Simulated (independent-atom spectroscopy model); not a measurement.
**Ti₂In₃Br₉: X-ray fluorescence**

Material: Ti₂In₃Br₉, density 4.264 g/cm³ (from a DFT-relaxed cell). Calculated with the Sherman equation for a thick sample under monochromatic light: primary fluorescence only, ideal detector. Only a fixed set of main lines is modelled (Kα, Kβ; from Sc Lℓ, Lη, Lα, Lβ1-4,6,15, Lγ1-3; from Gd Mα and Mβ, which are rough), and Siegbahn partners within 80 eV are merged at their weighted mean. Lines under 1 keV or 0.3 % are left out.

Input settings:

```yaml
task: "xrf"
elements: ["Ti", "In", "Br"]
counts: [2, 3, 9]
density: 4.264   # g/cm^3
photon_energy: 17.479   # keV
incidence_angle: 30   # deg
take_off_angle: 60   # deg
```

Conditions: 17.479 keV photons, incidence 30°, take-off 60° from the surface.

| energy (keV) | assignment | relative intensity | depth (μm) |
| --- | --- | --- | --- |
| 4.509 | Ti Kα1,2 | 0.34 | 3.0 |
| 11.908 | Br Kα1,2 | 100.0 | 14 |
| 13.290 | Br Kβ1,3 | 16.7 | 15 |
| 13.469 | Br Kβ2 | 1.3 | 15 |

The depth is the 1/e sampling depth of each line in this geometry.

No peak is listed for In: its lines are not excited, lie outside the range or fall under the cut.
